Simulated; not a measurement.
Si (Ia-3), relaxed with PBE (plane waves, PAW): a = 6.6604 Å, b = 6.6604 Å, c = 6.6604 Å, α = 90.00°, β = 90.00°, γ = 90.00°.

```
Quantity              Result
--------------------  ------
B₀ by P(V) fit (GPa)    84.1
```

Task: The same phase is relaxed and computed with r²SCAN in the same code. What are the cell and these values now?

Result: a = b = c = 6.647 Å, α = β = γ = 90.00°.

- B₀ by P(V) fit (GPa): 91.5

Not the usual ambient phase: Si, Ia-3 (Si on 16c). All cells were relaxed under the symmetry of their starts (and spin orders); stability against distortions was not tested throughout.

Potentials: the earlier of the program's two PAW sets. The files were generated under PBE; for other functionals the program regenerates the frozen cores, and for LDA and PBEsol the local potential too.

The program is a plane-wave DFT code.
